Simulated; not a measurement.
Input:

Input:
```yaml
crystal:
  lattice:
    - [3.9258266204, 0.0, 0.0]
    - [0.0, 3.9258266204, 0.0]
    - [0.0, 0.0, 8.5397134854]
  atoms:
    - { symbol: Bi, position: [0.0, 0.5, 0.8540148219] }
    - { symbol: Bi, position: [0.5, 0.0, 0.1459851781] }
    - { symbol: Br, position: [0.5, 0.0, 0.6688246835] }
    - { symbol: Br, position: [0.0, 0.5, 0.3311753165] }
    - { symbol: O, position: [0.0, 0.0, 0.0] }
    - { symbol: O, position: [0.5, 0.5, 0.0] }
kpoints:
  mp_grid: { grid: [7, 7, 4] }
hamiltonian:
  xc: r2scan
  pseudopotentials: { kind: paw }
scf:
  occupations: { method: gaussian, width: 0.01 }
relax:
  f_tol: 0.01
  max_steps: 60
  cell: { stress_tol: 0.008 }
output: { eigenvalues: true }
```

Output (shortened):

```
Pseudopotential: Bi, paw, valence charge 15
Pseudopotential: Br, paw, valence charge 7
Pseudopotential: O, paw, valence charge 6
Functional definition: r2SCAN
Crystal: 6 atoms, lattice volume = 131.615 Å³
Basis set: ecut = 500 eV, 3335 PW (Γ), exchange–correlation on 120×120×256 points (64 copies of the dense FFT grid, shifted against one another)
Bands: 34, of which v1, the nominal top of the filled ones, is band 28 counted from 1 (27 counted from 0)
Symmetry: 16 space group operations
Space group: P4/nmm (ITA 129), of the structure as read, at distance tolerance 5.1e-5 Å
k-points: 30 of 196
SCF iter   1: F=—  HF=-31547.183861 eV  |F-HF|=—  |Δ(HF+E_count)|=         —  Δρ=6.23e-3  dr2=6.59e-2  dr2_τ=1.20e-1  ethr=1.77e-3  ⟨swp⟩=7.1  Hψ=4587  notcnv=0
preconditioner: auto → Resta (q_TF=auto, 2.366 Å⁻¹)
SCF iter   2: F=—  HF=-31547.248043 eV  |F-HF|=—  |Δ(HF+E_count)|=   6.42e-2  Δρ=3.39e-3  dr2=1.03e-2  dr2_τ=1.41e-3  ethr=1.18e-4  ⟨swp⟩=2.0  Hψ=1928  notcnv=0  defer=52
SCF iter   3: F=—  HF=-31547.248570 eV  |F-HF|=—  |Δ(HF+E_count)|=   5.27e-4  Δρ=1.10e-3  dr2=1.72e-3  dr2_τ=1.71e-4  ethr=1.83e-5  ⟨swp⟩=2.1  Hψ=1362  notcnv=0  defer=52
SCF iter   4: F=—  HF=-31547.248617 eV  |F-HF|=—  |Δ(HF+E_count)|=   4.73e-5  Δρ=5.32e-4  dr2=3.97e-4  dr2_τ=3.84e-5  ethr=3.07e-6  ⟨swp⟩=2.3  Hψ=1628  notcnv=0  defer=52
SCF iter   5: F=—  HF=-31547.248579 eV  |F-HF|=—  |Δ(HF+E_count)|=   3.83e-5  Δρ=1.02e-4  dr2=7.52e-6  dr2_τ=8.08e-7  ethr=7.10e-7  ⟨swp⟩=2.0  Hψ=1402  notcnv=0  defer=52
SCF iter   6: F=—  HF=-31547.248613 eV  |F-HF|=—  |Δ(HF+E_count)|=   3.45e-5  Δρ=1.86e-5  dr2=4.19e-7  dr2_τ=2.91e-8  ethr=1.34e-8  ⟨swp⟩=3.4  Hψ=1968  notcnv=0  defer=52
SCF iter   7: F=-31547.248614 eV  HF=-31547.248614 eV  |F-HF|=8.51e-9  |Δ(HF+E_count)|=   2.33e-7  Δρ=3.68e-6  dr2=1.89e-8  dr2_τ=8.47e-10  ethr=1.79e-10  ⟨swp⟩=10.9  Hψ=5182  notcnv=0
SCF 1 converged in 7 iterations: F = -31547.248614 eV  dr2 = 1.89e-8
relax step   1: F+E_penalty+E_count = -31547.24861369 eV  Δ(F+E_penalty+E_count) = +0.000e0 eV  max|allowed force component| = 3.790e-3 eV/Å  Δτ_max = 0.0000 Å  P = -0.001 GPa  Ω = 131.615 Å³  (7 SCF iters, dr2 threshold 1.00e-7 eV, accepted)
Crystal: 6 atoms, lattice volume = 131.580 Å³
iter 1 solved again at ethr=6.98e-9 eV; its pass at ethr=3.10e-3 eV (dr2=3.91e-6 eV) is discarded
SCF iter   1: F=—  HF=-31547.248606 eV  |F-HF|=—  |Δ(HF+E_count)|=         —  Δρ=5.80e-5  dr2=3.78e-6  dr2_τ=5.86e-5  ethr=6.98e-9  ⟨swp⟩=3.0  Hψ=5199  notcnv=0
preconditioner: auto → Resta (q_TF=auto, 2.366 Å⁻¹)
SCF iter   2: F=—  HF=-31547.248628 eV  |F-HF|=—  |Δ(HF+E_count)|=   2.22e-5  Δρ=2.82e-5  dr2=9.94e-7  dr2_τ=4.53e-8  ethr=6.75e-9  ⟨swp⟩=2.0  Hψ=1860  notcnv=0
SCF iter   3: F=—  HF=-31547.248628 eV  |F-HF|=—  |Δ(HF+E_count)|=   4.71e-9  Δρ=1.67e-5  dr2=3.33e-7  dr2_τ=2.97e-8  ethr=1.77e-9  ⟨swp⟩=2.0  Hψ=1339  notcnv=0
SCF iter   4: F=—  HF=-31547.248628 eV  |F-HF|=—  |Δ(HF+E_count)|=   1.09e-8  Δρ=5.63e-6  dr2=4.02e-8  dr2_τ=6.18e-9  ethr=5.95e-10  ⟨swp⟩=2.0  Hψ=1478  notcnv=0
SCF iter   5: F=—  HF=-31547.248628 eV  |F-HF|=—  |Δ(HF+E_count)|=   1.33e-8  Δρ=1.93e-6  dr2=3.58e-9  dr2_τ=1.98e-10  ethr=7.18e-11  ⟨swp⟩=2.0  Hψ=1560  notcnv=0
SCF iter   6: F=-31547.248628 eV  HF=-31547.248628 eV  |F-HF|=1.09e-10  |Δ(HF+E_count)|=   1.52e-9  Δρ=4.79e-7  dr2=2.69e-10  dr2_τ=2.79e-11  ethr=1.52e-12  ⟨swp⟩=5.1  Hψ=4081  notcnv=0
SCF 2 converged in 6 iterations: F = -31547.248628 eV  dr2 = 2.69e-10
relax step   2: F+E_penalty+E_count = -31547.24862804 eV  Δ(F+E_penalty+E_count) = -1.435e-5 eV  max|allowed force component| = 2.066e-3 eV/Å  Δτ_max = 0.0018 Å  P = -0.002 GPa  Ω = 131.580 Å³  energy of the carried Pulay correction = +9.847e-6 eV  (6 SCF …
Crystal: 6 atoms, lattice volume = 131.593 Å³
iter 1 solved again at ethr=1.49e-9 eV; its pass at ethr=3.10e-3 eV (dr2=8.35e-7 eV) is discarded
SCF iter   1: F=—  HF=-31547.248622 eV  |F-HF|=—  |Δ(HF+E_count)|=         —  Δρ=2.77e-5  dr2=8.03e-7  dr2_τ=9.93e-6  ethr=1.49e-9  ⟨swp⟩=3.0  Hψ=5124  notcnv=0
preconditioner: auto → Resta (q_TF=auto, 2.366 Å⁻¹)
SCF iter   2: F=—  HF=-31547.248627 eV  |F-HF|=—  |Δ(HF+E_count)|=   4.39e-6  Δρ=1.16e-5  dr2=2.01e-7  dr2_τ=8.23e-9  ethr=1.43e-9  ⟨swp⟩=2.0  Hψ=1860  notcnv=0
SCF iter   3: F=—  HF=-31547.248627 eV  |F-HF|=—  |Δ(HF+E_count)|=   4.34e-9  Δρ=7.79e-6  dr2=6.13e-8  dr2_τ=6.07e-9  ethr=3.59e-10  ⟨swp⟩=2.4  Hψ=1448  notcnv=0
SCF iter   4: F=—  HF=-31547.248627 eV  |F-HF|=—  |Δ(HF+E_count)|=   6.96e-9  Δρ=2.86e-6  dr2=9.78e-9  dr2_τ=1.78e-9  ethr=1.09e-10  ⟨swp⟩=2.0  Hψ=1529  notcnv=0
SCF iter   5: F=—  HF=-31547.248627 eV  |F-HF|=—  |Δ(HF+E_count)|=   1.96e-9  Δρ=8.67e-7  dr2=1.06e-9  dr2_τ=5.63e-11  ethr=1.75e-11  ⟨swp⟩=2.0  Hψ=1556  notcnv=0
SCF iter   6: F=-31547.248627 eV  HF=-31547.248627 eV  |F-HF|=1.82e-11  |Δ(HF+E_count)|=  2.18e-10  Δρ=2.42e-7  dr2=5.10e-11  dr2_τ=3.91e-12  ethr=1.00e-12  ⟨swp⟩=5.0  Hψ=3964  notcnv=0
SCF 3 converged in 6 iterations: F = -31547.248627 eV  dr2 = 5.10e-11
relax step   3: F+E_penalty+E_count = -31547.24862658 eV  Δ(F+E_penalty+E_count) = +1.460e-6 eV  max|allowed force component| = 7.321e-4 eV/Å  Δτ_max = 0.0007 Å  P = +0.002 GPa  Ω = 131.593 Å³  energy of the carried Pulay correction = +6.337e-6 eV  (6 SCF …
Crystal: 6 atoms, lattice volume = 131.593 Å³
iter 1 solved again at ethr=4.75e-7 eV; its pass at ethr=3.10e-3 eV (dr2=2.66e-4 eV) is discarded
SCF iter   1: F=—  HF=-31547.248625 eV  |F-HF|=—  |Δ(HF+E_count)|=         —  Δρ=7.44e-7  dr2=3.81e-10  dr2_τ=2.17e-10  ethr=4.75e-7  ⟨swp⟩=4.6  Hψ=8127  notcnv=0
preconditioner: auto → Resta (q_TF=auto, 2.366 Å⁻¹)
SCF iter   2: F=—  HF=-31547.248621 eV  |F-HF|=—  |Δ(HF+E_count)|=   3.61e-6  Δρ=4.45e-7  dr2=1.41e-10  dr2_τ=7.36e-11  ethr=1.00e-12  ⟨swp⟩=5.2  Hψ=3647  notcnv=0
SCF iter   3: F=—  HF=-31547.248621 eV  |F-HF|=—  |Δ(HF+E_count)|=  3.64e-12  Δρ=3.10e-7  dr2=5.47e-11  dr2_τ=1.67e-11  ethr=1.00e-12  ⟨swp⟩=1.0  Hψ=1020  notcnv=0
SCF iter   4: F=—  HF=-31547.248621 eV  |F-HF|=—  |Δ(HF+E_count)|=  1.09e-11  Δρ=6.44e-8  dr2=7.18e-12  dr2_τ=1.08e-12  ethr=1.00e-12  ⟨swp⟩=1.0  Hψ=1020  notcnv=0
SCF iter   5: F=—  HF=-31547.248621 eV  |F-HF|=—  |Δ(HF+E_count)|=  1.09e-11  Δρ=6.51e-8  dr2=4.03e-12  dr2_τ=9.39e-13  ethr=1.00e-12  ⟨swp⟩=1.0  Hψ=1020  notcnv=0
SCF iter   6: F=-31547.248621 eV  HF=-31547.248621 eV  |F-HF|=4.00e-11  |Δ(HF+E_count)|=    0.00e0  Δρ=2.61e-8  dr2=5.86e-13  dr2_τ=1.26e-13  ethr=1.00e-12  ⟨swp⟩=4.9  Hψ=4410  notcnv=0
SCF 4 converged in 6 iterations: F = -31547.248621 eV  dr2 = 5.86e-13
relax step   4: F+E_penalty+E_count = -31547.24862103 eV  Δ(F+E_penalty+E_count) = +5.547e-6 eV  max|allowed force component| = 7.307e-4 eV/Å  Δτ_max = 0.0000 Å  P = +0.002 GPa  Ω = 131.593 Å³  stress off target by 2.35e-3 GPa  SCF on the basis re-selected at …
basis re-selected at this cell: Δ(F+E_penalty+E_count) = +5.547e-6 eV, ΔP =  0.000 GPa vs the last step
the relaxation is at rest under the 16 symmetry operations that the run kept from its start: a minimum is not shown …
SCF converged after 6 iterations
Stability not checked: this state was not tested for a lower state beside it, because too few of the mixer's solves of this state at the end of the SCF gave a …
Free energy (F): -31547.248621 eV
Harris-Foulkes:  -31547.248621 eV  (|F-HF|=4.00e-11)
Internal energy: -31547.248621 eV  (E = F + TS)
E sigma→0 (E₀):  -31547.248621 eV
Fermi energy:    7.693815 eV
--- Per-component energies (eV) ---
  E_band       = -311.425651
  E_kinetic    = 1220.160256
  E_local      = -6089.106278  (includes V_loc(G=0)·N_el)
  E_nonlocal   = 1366.531924
  E_hartree    = 2293.696000
  E_xc         = -932.715428
  E_vxc        = -755.326540  (∫ρ·V_xc dr)
  E_paw        = -26237.137536  (= ΣΔE_a)
  E_vpaw       = -686.854154  (= ΣTr[D̂ρ^β])
  E_aug_tail   = 0.001419  (compensation charges beyond the density's cutoff)
  E_vtau       = 45.775731  (kinetic-family band-sum trace: ∫τ·v_τ [+ j·A + Jᵃ·Aᵃ] dr)
  E_ewald      = -3170.049803
  E_core_change = 1.370825  (= ΣΔE_core)
  E_smearing   =  0.000000  (= −TS)
  E_closure    =  0.000000  (closes the sum)
  Σ components = -31547.248621   (vs F -31547.248621, Δ=0.00e0)
  [band-id]    e_kinetic+e_local+e_nonlocal+2·e_hartree+e_vxc+e_vpaw+e_augmentation_tail+e_vtau = -311.425642   (vs E_band -311.425651, Δ=9.16e-6)
--- Forces (eV/Å), atoms counted from 1 ---
  atom   1  Bi     0.00000000     0.00000000    -0.00073065
  atom   2  Bi     0.00000000     0.00000000     0.00073065
  atom   3  Br     0.00000000     0.00000000     0.00012691
  atom   4  Br     0.00000000     0.00000000    -0.00012691
  atom   5  O      0.00000000     0.00000000     0.00000000
  atom   6  O      0.00000000     0.00000000     0.00000000
  max |Σ_I F_I| component: 0.00e0 eV/Å
--- Stress (GPa, compression-positive) ---
        0.001114       0.000000       0.000000
        0.000000       0.001114       0.000000
        0.000000       0.000000       0.002348
  P = ⅓ Tr σ = 0.0015 GPa (0.015 kbar)
--- Band table (eV; the first three rows and the last of 30) ---
  k-point 0: bands = ["-16.6258", "-16.3952", "-16.3952", "-16.3892", "-16.3875", "-16.3588", "-16.3422", "-16.3271", "-16.3271", "-16.3152", "-13.2328", "-10.8280", "-7.5143", "-7.4672", "-3.2325", "-0.9764", "1.5834", "1.5834", "4.3562", "4.5216", "4.5216", …
  k-point 1: bands = ["-16.6258", "-16.3952", "-16.3952", "-16.3892", "-16.3875", "-16.3588", "-16.3422", "-16.3271", "-16.3271", "-16.3152", "-13.2327", "-10.8280", "-7.6130", "-7.3621", "-3.2437", "-0.9756", "1.5854", "1.5854", "4.3561", "4.5133", "4.5133", …
  k-point 2: bands = ["-16.6258", "-16.3952", "-16.3952", "-16.3892", "-16.3875", "-16.3588", "-16.3422", "-16.3271", "-16.3271", "-16.3152", "-13.2325", "-10.8279", "-7.6604", "-7.3082", "-3.2549", "-0.9748", "1.5873", "1.5873", "4.3560", "4.5048", "4.5048", …
  k-point 29: bands = ["-16.6025", "-16.5931", "-16.3743", "-16.3721", "-16.3351", "-16.3344", "-16.3257", "-16.3255", "-16.3255", "-16.3206", "-11.7013", "-11.5664", "-6.9583", "-6.9429", "-3.7583", "-3.6120", "1.6375", "1.9003", "2.9675", "3.5469", …
--- Relaxed structure (3 steps of the walk, 3 accepted, 1 SCFs on fresh bases) ---
  F+E_penalty+E_count = -31547.24862103 eV   max|allowed force component| = 7.307e-4 eV/Å   (the final SCF, on the basis selected at the relaxed cell)
  cell:  # Å, volume = 131.5927 Å³
    - [3.925237104237704, 0.0, 0.0]
    - [0.0, 3.925237104237704, 0.0]
    - [0.0, 0.0, 8.540831634585]
  atoms:
    - { symbol: Bi, position: [0.0, 0.5, 0.8539991150438278] }
    - { symbol: Bi, position: [0.5, 0.0, 0.14600088495617208] }
    - { symbol: Br, position: [0.5, 0.0, 0.668691894035254] }
    - { symbol: Br, position: [0.0, 0.5, 0.33130810596474586] }
    - { symbol: O, position: [0.0, 9.980864876660607e-40, 0.0] }
    - { symbol: O, position: [0.5, 0.5, 0.0] }
```

Cost: about 60 core-seconds (a rough figure) on shared cores.

The workflow started from a Materials Project entry (that database holds measured and hypothetical structures alike); the Crystallography Open Database files this formula in space group No. 129, but the cells were not matched. Its standing as an ambient phase is unchecked. The cell was relaxed with r²SCAN under the symmetry of its start; whether a distortion lowers the energy is not shown. A crystal of weakly bound layers computed without a dispersion correction: the cell and the soft elastic constants depend strongly on that. Scalar-relativistic: spin–orbit coupling is off unless named, which matters more the heavier the elements.

Potentials: the later of the program's two PAW sets.

The program is a plane-wave DFT code.
